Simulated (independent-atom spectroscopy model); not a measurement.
Calculated thin-foil intensities (RBEB ionisation, xraylib yields and rates) for an ideal detector. Only a fixed set of main lines is modelled (Kα, Kβ; from Sc Lℓ, Lη, Lα, Lβ1-4,6,15, Lγ1-3; from Gd Mα and Mβ, which are rough), and Siegbahn partners within 80 eV are merged at their weighted mean. Lines under 0.5 % are left out. Conditions: 120 keV beam, spectrum up to 20 keV.

Q: Every element of the compound shows at least one peak. Which elements are present, and in what ratio?

```
energy (keV)  relative intensity
       0.678                 1.2
       0.776                13.4
       0.791                 3.8
       0.866                0.74
       1.792                 3.9
       1.876                 1.4
       2.042               100.0
       2.124                41.3
       2.171                0.63
       2.196                 6.6
       2.219                 1.2
       2.304                0.51
       2.503                0.95
       3.045                 1.1
       3.443                30.2
       3.663                12.7
       3.734                 5.3
       3.905                 3.6
       4.132                 1.5
       4.376                 1.0
       6.925                14.8
       7.649                 2.0
      15.691                15.0
      15.775                28.8
      17.662                 7.2
      17.969                 1.0
```

In this model the signal per atom, relative to the largest, is 0.887 for the peak at 6.925, 1.00 for the peak at 2.042, 0.905 for the peak at 3.443.

A: Zr₆CoSn₂. Assignments: 0.678 Co Lℓ, 0.776 Co Lα1,2, 0.791 Co Lβ1, 0.866 Co Lβ3,4, 1.792 Zr Lℓ, 1.876 Zr Lη, 2.042 Zr Lα1,2, 2.124 Zr Lβ1, 2.171 Zr Lβ6, 2.196 Zr Lβ3,4, 2.219 Zr Lβ2,15, 2.304 Zr Lγ1, 2.503 Zr Lγ2,3, 3.045 Sn Lℓ, 3.443 Sn Lα1,2, 3.663 Sn Lβ1, 3.734 Sn Lβ3,4, 3.905 Sn Lβ2,15, 4.132 Sn Lγ1, 4.376 Sn Lγ2,3, 6.925 Co Kα1,2, 7.649 Co Kβ1,3, 15.691 Zr Kα2, 15.775 Zr Kα1, 17.662 Zr Kβ1,3, 17.969 Zr Kβ2. Intensity over signal per atom gives Co 14.8/0.887 ≈ 17, Zr 100.0/1.00 ≈ 100, Sn 30.2/0.905 ≈ 33, in the ratio 1 : 6 : 2.
